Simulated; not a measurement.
# Ba2PCl squeezed and stretched

A database entry relaxed whole under r2SCAN (R-3m):

```yaml
crystal:
  lattice:
    - [2.33172, 1.34622, 7.55301]
    - [-2.33172, 1.34622, 7.55301]
    - [0.00000, -2.69244, 7.55301]
  atoms:
    - { symbol: Ba, position: [0.24126, 0.24126, 0.24126] }
    - { symbol: Ba, position: [0.75874, 0.75874, 0.75874] }
    - { symbol: P, position: [0.50000, 0.50000, 0.50000] }
    - { symbol: Cl, position: [0.00000, 0.00000, 0.00000] }
```

The cell was scaled uniformly, its shape held, and the atoms relaxed at each volume with plane-wave PAW DFT (r2SCAN, 500 eV, 8×8×8 Γ-centred mesh, fermi-dirac occupations of width 0.020 eV; no spin, no spin-orbit coupling). One row is withheld.

| volume (Å³/atom) | energy over the lowest (meV/atom) | pressure (GPa) | gap over mesh and path (eV) |
| --- | --- | --- | --- |
| 33.430 | 13.8 | 2.19 | 1.273 |
| 34.141 | 5.9 | 1.38 | 1.333 |
| 34.852 | 1.4 | 0.66 | 1.390 |
| 35.563 | 0.0 | 0.00 | 1.443 |
| 36.275 | 1.3 | -0.57 | 1.498 |
| 36.986 | ? | ? | ? |
| 37.697 | 10.8 | -1.54 | 1.596 |

Fit the pressures of the other rows to the third-order Birch-Murnaghan form.

With f = [(V₀/V)^(2/3) − 1]/2 and P = 3B₀f(1 + 2f)^(5/2)[1 + 3(B₀′ − 4)f/2], least squares gives V₀ = 35.57 Å³ an atom, B₀ = 30.4 GPa and B₀′ = 4.7; the rows miss the fit by less than 0.01 GPa. The slope of the energies differs from these pressures by less than 0.05 GPa.

How does the gap move with volume?

A parabola in ln(V/V₀) through the other rows has the slope dE_g/d ln V = +2.7 eV at V₀, so by B₀ the gap moves by -88 meV a GPa at this fixed shape: it narrows under pressure.

What does the withheld row hold?

The fit gives -1.08 GPa at 36.986 Å³; the run gave -1.08 GPa and 4.9 meV an atom. Its gap is 1.548 eV, against 1.547 eV from the parabola.

Caveats: the shape of the cell was held, so B₀ is an upper bound where the axes differ in stiffness; 0 K, fixed nuclei; the symmetry was kept, and this need not be the phase that is stable at 0 K; one mesh for all volumes; r2SCAN gaps lie as a rule under measured ones; the slope of the gap can be off by tens of per cent, more where shallow d levels or spin-orbit coupling act on the edges; pressure is positive in compression.

Timing: 8 timed runs behind this (inputs of 4 atoms) needed 38 to 55 s of wall time each (median 42 s), on 2 threads of Intel Xeon Platinum 8488C (Sapphire Rapids). Launch command: `dft run input.yaml --threads 2 --pin off --max-ram 5632MiB --backend cpu --events-out ev --progress --plain --runs-dir out`. The hosts were shared, so the times are rough. The program was a development build.
